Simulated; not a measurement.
**Collinear states of TaO₃**

These are results of an electronic-structure code, DFT r2SCAN, scalar-relativistic, plane waves, PAW, not measurements.

```
CELL_PARAMETERS angstrom
3.96034 0.00000 0.00000
0.00000 3.96034 0.00000
0.00000 0.00000 3.96034
ATOMIC_POSITIONS crystal
Ta 0.50000 0.50000 0.50000
O 0.00000 0.50000 0.50000
O 0.50000 0.50000 0.00000
O 0.50000 0.00000 0.50000
```

```
plane-wave cutoff                               : 500 eV
Γ-centred k-mesh                                : 10×10×10
occupation rule                                 : Gaussian smearing, 0.1 eV
list of starting moments (μB, in atom order)    : 0 1 1 1
check for lower electronic states after the SCF : off
```

All runs keep this geometry, which isn't relaxed for the lowest state (largest force there 0.000 eV/Å, pressure -4.8 GPa) and needn't be a stable compound; relaxing each order can shift differences of a few meV. Signs run over the atoms with starting moments. r2SCAN tends to overstate moments in metals, so a weak moment here may be absent in the real material. Site moments are spin moments in atom-centred spheres that scale with the neighbour distance. The states are those that the runs reached from these starts; a lower one can exist.

Q: Starts tried: no spin; ferromagnetic; ferrimagnetic in the cell, signs ++-. Which state comes out lowest, and what are the moments?

A: The lowest state is ferromagnetic, reached from the start “ferromagnetic” and the start “ferrimagnetic in the cell, signs ++-”, with site moments (μB) Ta -0.06, O +0.35 (×3).

```
                               start ends energy above lowest (meV/atom) site moments (μB) gap on mesh (eV) P (GPa)
                             no spin non-magnetic                            25.0          none over 0.05             metal     -5.5
                       ferromagnetic ferromagnetic                            0.00  Ta -0.06, O +0.35 (×3) metal     -4.8
ferrimagnetic in the cell, signs ++-  ferromagnetic                            0.00  Ta -0.06, O +0.35 (×3) metal     -4.8
```

Cost: 3 runs of about 1.2 core-minutes in all, on Intel Xeon 6975P-C (Granite Rapids) (shared hosts).